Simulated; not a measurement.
SrScO$_{2}$F:
```
SrScO2F
1.0
    4.09252     0.00000     0.00000
    0.00000     4.09252     0.00000
    0.00000     0.00000     4.02626
Sr Sc O F
1 1 2 1
Cartesian
  2.04626   2.04626   2.01313
  0.00000   0.00000   0.00000
  2.04626   0.00000   0.00000
  0.00000   2.04626   0.00000
  0.00000   0.00000   2.01313
```

The unnamed program at the PBEsol level (PAW) gives a gap of 3.22 eV without spin–orbit coupling, maximum at A, minimum at Γ.

What happens when spin–orbit coupling is switched on?

The gap hardly moves, to 3.22 eV; maximum at A, minimum at Γ.

Give the electron effective mass with spin–orbit coupling.

0.37, 0.53, 0.53 mₑ (principal values).

Space group P4/mmm. The start of the workflow was typed in or built on a structure type; neither database checked (COD, Materials Project) lists it. Whether it is the stable phase at ambient conditions was not checked. The cell was relaxed with PBEsol under the symmetry of its start. At this level the phase is dynamically unstable (imaginary phonons). The run is not spin-polarised. The volume moved by -17 % from the start of the relaxation.

Potentials: the earlier of the program's two PAW sets. The files were generated under PBE; for other functionals the program regenerates the frozen cores, and for LDA and PBEsol the local potential too.
